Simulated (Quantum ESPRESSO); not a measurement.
Field gradients of BaTiO$_{3}$ from the PAW reconstruction of the field gradient on a scalar-relativistic PBE ground state (a modified build of Quantum ESPRESSO, JTH datasets). The input of pw.x:

```
&CONTROL
  calculation = 'scf'
  prefix = 'x'
  pseudo_dir = './pseudo'
  outdir = './out'
  tprnfor = .true.
/
&SYSTEM
  ibrav = 0
  nat = 5
  ntyp = 3
  ecutwfc = 45
  ecutrho = 180
  occupations = 'fixed'
  nbnd = 24
/
&ELECTRONS
  conv_thr = 1e-11
/
ATOMIC_SPECIES
Ba 137.327 Ba.GGA_PBE-JTH.UPF
Ti 47.867 Ti.GGA_PBE-JTH.UPF
O 15.999 O.GGA_PBE-JTH.UPF
CELL_PARAMETERS angstrom
    3.967603200000     0.000000000000     0.000000000000
    0.000000000000     3.967603200000     0.000000000000
    0.000000000000     0.000000000000     4.087833600000
ATOMIC_POSITIONS crystal
Ba     0.500000000000     0.500000000000     0.500000000000
Ti     0.000000000000     0.000000000000     0.000000000000
O      0.500000000000     0.000000000000     0.000000000000
O      0.000000000000     0.500000000000     0.000000000000
O      0.000000000000     0.000000000000     0.500000000000
K_POINTS automatic
6 6 6 0 0 0
```
The cell was made here from a computed Materials Project entry: strained by +2 % along the cube axis and by -1 % across it, atoms relaxed (PBE without dispersion, pw.x of Quantum ESPRESSO, symmetry kept). The parent is BaTiO3 in Pm-3m. Stability against distortions was not tested. The run has no spin polarisation.

Vzz is the sum of three terms, each taken along its main axis: the smooth valence density, the ions (nucleus and frozen core) with the augmentation charges of all other spheres, and the all-electron minus smooth density in the atom's own sphere. The split hangs on the datasets.  Cores are frozen. Against all-electron runs on small test molecules, this scheme's |Vzz| missed by −2 to +6 % on O. Ba, Ti had no test against all-electron runs. Spin–orbit coupling is left out, a limit on Ba.

```
site             smooth valence density  ions and other spheres  own sphere  Vzz (a.u.)
---------------  ----------------------  ----------------------  ----------  ----------
Ba (atom 1)                       0.002                  -0.002           …           …
Ti (atom 2)                       0.042                  -0.036           …           …
O1 (atoms 3, 4)                  -0.293                   0.351           …           …
O2 (atom 5)                      -0.208                   0.293           …           …
```

Problem. Fill in the missing entries.

Solution. 
- Ba (atom 1), own sphere: 0.068
- Ba (atom 1), Vzz (a.u.): 0.068
- Ti (atom 2), own sphere: 0.281
- Ti (atom 2), Vzz (a.u.): 0.288
- O1 (atoms 3, 4), own sphere: 0.153
- O1 (atoms 3, 4), Vzz (a.u.): 0.211
- O2 (atom 5), own sphere: 0.267
- O2 (atom 5), Vzz (a.u.): 0.352
